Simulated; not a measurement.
Crystals of one structure type (rock salt), relaxed and computed with DFT-PBE with PAW potentials.

| crystal | a (Å) | gap (eV) | ΔH_f (eV/atom) | spin order and moments (μB) |
|---|---|---|---|---|
| AlN | 4.070 | 4.44 | -1.19 | not spin-polarised |
| ZrN | 4.595 | none | -1.72 | not spin-polarised |
| MoN | 4.335 | none | 0.00 | moments vanished |
| HfN | ? | ? | ? | not spin-polarised |

Problem. Complete the blanks.

Solution. 
- HfN, a (Å): 4.548
- HfN, gap (eV): none
- HfN, ΔH_f (eV/atom): -1.65

Not the usual ambient phase: AlN, rock salt. Standing as an ambient phase not checked: MoN, rock salt. Began spin-polarised and lost the moments: MoN, rock salt. All cells were relaxed under the symmetry of their starts (and spin orders); stability against distortions was not tested throughout. Rows with no word on spin ran without spin polarisation. Scalar-relativistic: spin–orbit coupling is off unless named, which matters more the heavier the elements.

Potentials: the earlier of the program's two PAW sets.

Formation energies count from the lowest solids of the elements computed at the same level, not from gases.
